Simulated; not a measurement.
A starting guess for ScAg:

```
CELL_PARAMETERS angstrom
      3.41200     0.00000     0.00000
      0.00000     3.41200     0.00000
      0.00000     0.00000     3.41200
ATOMIC_POSITIONS crystal
  Sc 0.50000 0.50000 0.50000
  Ag 0.00000 0.00000 0.00000
```

Question: What pressure does PBEsol (plane waves, PAW) find here?

Answer: -2.2 GPa.

Question: Cell and atoms are relaxed under the start's symmetry. What changes?

Answer: The volume shrinks by 2.5 % and the energy changes by -3 meV/atom; space group Pm-3m. Structure at the end of this first relaxation, on a coarse k-mesh:
```
CELL_PARAMETERS angstrom
      3.38387     0.00000     0.00000
      0.00000     3.38387     0.00000
      0.00000     0.00000     3.38387
ATOMIC_POSITIONS crystal
  Sc 0.50000 0.50000 0.50000
  Ag 0.00000 0.00000 0.00000
```

The workflow started from an entry of the Crystallography Open Database (COD). Its standing as an ambient phase is unchecked. Symmetry was held in the PBEsol relaxation; its stability against distortions is not shown here. No spin polarisation was allowed.

Potentials: the later of the program's two PAW sets.
